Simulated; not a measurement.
An input:

Input:
```yaml
crystal:
  lattice:
    - [0.0, 2.7103321067, 2.7103321067]
    - [2.7103321067, 0.0, 2.7103321067]
    - [2.7103321067, 2.7103321067, 0.0]
  atoms:
    - { symbol: K, position: [0.0, 0.0, 0.0] }
    - { symbol: F, position: [0.5, 0.5, 0.5] }
kpoints:
  mp_grid: { grid: [9, 9, 9] }
  band_path:
    path:
      - [[0.0, 0.0, 0.0], [0.5, 0.0, 0.5], [0.625, 0.25, 0.625]]  # Γ-X-U
      - [[0.375, 0.375, 0.75], [0.0, 0.0, 0.0], [0.5, 0.5, 0.5], [0.5, 0.25, 0.75], [0.5, 0.0, 0.5]]  # K-Γ-L-W-X
      - [VBM, CBM]
    npoints: 18
basis: { xc_grid: 2 }
hamiltonian:
  xc: pbe
  pseudopotentials: { kind: paw }
scf:
  n_extra_bands: 8
  convergence: { dr2_threshold: 0.0000000001 }
  occupations: { method: fixed }
checkpoint: { write: static.run }
output:
  forces: true
  stress: true
  eigenvalues: true
  cutoff_correction: 700 eV
  dos:
    e_range: [-15.0, 12.0]
    de: 0.05
    nscf_kmesh: { grid: [13, 13, 13] }
    projected: { site_lists: { cell: [F, K] } }
```

### Question
How many symmetry operations and irreducible k-points will the run report?

### Answer
48 operations, 35 of 729 k-points.

### Question
With a cutoff of 420 eV, how many plane waves at Γ?

### Answer
749.

It took around 11 core-seconds (rough) on shared server cores.

Space group Fm-3m (rock salt). The PBE relaxation kept the symmetry of its start.

Potentials: the later of the program's two PAW sets.

The program is a plane-wave DFT code.
